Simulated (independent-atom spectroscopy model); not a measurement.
Calculated: specular X-ray reflectivity by Parratt recursion with Névot-Croce roughness and Henke factors; no beam divergence or background; θ is the grazing angle of incidence, not 2θ. Photon energy 17479.3 eV (λ = 0.7093 Å).

**Question.** A film of HfN lies on MgO (density 3.58 g/cm³, roughness 0.16 nm). What thickness, density and surface roughness give this curve?

(θ (°), log₁₀ R): (0.080, -0.03), (0.110, -0.04), (0.140, -0.06), (0.170, -0.10), (0.200, -0.19), (0.230, -0.70), (0.260, -1.23), (0.290, -1.16), (0.320, -1.98), (0.350, -2.00), (0.380, -1.74), (0.410, -2.14), (0.440, -3.09), (0.470, -2.36), (0.500, -2.29), (0.530, -2.79), (0.560, -3.53), (0.590, -2.77), (0.620, -2.71), (0.650, -3.22), (0.680, -3.97), (0.710, -3.14), (0.740, -3.06), (0.770, -3.51), (0.800, -4.45), (0.830, -3.50), (0.860, -3.35), (0.890, -3.73), (0.920, -4.90), (0.950, -3.86), (0.980, -3.62), (1.010, -3.90), (1.040, -5.09), (1.070, -4.24), (1.100, -3.88), (1.130, -4.07), (1.160, -5.05), (1.190, -4.66), (1.220, -4.15), (1.250, -4.23)

**Answer.** The curve was made with thickness 15.9 nm, density 12.2 g/cm³ and roughness 0.24 nm. In a fit the fringe spacing fixes the thickness, the fringe contrast, and the critical angle where the film's is the higher one, the density, and the decay at high angle the roughness. Three successive clear minima on this grid, from 0.92° to 1.16°, give λ/(2Δsin θ) ≈ 17 nm without a refraction correction.
